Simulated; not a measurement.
An input:

Input:
```yaml
crystal:
  lattice:
    - [3.5064654087, 0.0, 0.0]
    - [0.0, 3.5064654087, 0.0]
    - [0.0, 0.0, 3.5064654087]
  atoms:
    - { symbol: Si, position: [0.0, 0.0, 0.0] }
    - { symbol: Ni, position: [0.0, 0.5, 0.5] }
    - { symbol: Ni, position: [0.5, 0.0, 0.5] }
    - { symbol: Ni, position: [0.5, 0.5, 0.0] }
kpoints:
  mp_grid: { grid: [12, 12, 12] }
basis: { xc_grid: 2 }
hamiltonian:
  xc: pbe
  pseudopotentials: { paw: { folder: ./paw }, kind: paw }
scf:
  occupations: { method: gaussian, width: 0.05 }
relax:
  f_tol: 0.01
  max_steps: 60
  cell: { stress_tol: 0.03 }
output: { eigenvalues: true }
```

Q: How many symmetry operations and irreducible k-points will the run report?

A: 48 operations, 84 of 1728 k-points.

Q: With a cutoff of 420 eV, how many plane waves at Γ?

A: 847.

It took very roughly 29 core-seconds on shared server cores.

Space group Pm-3m (Cu3Au type). The cell was relaxed with PBE under the symmetry of its start. No spin polarisation was allowed.

Potentials: the earlier of the program's two PAW sets.

The program is a plane-wave DFT code.
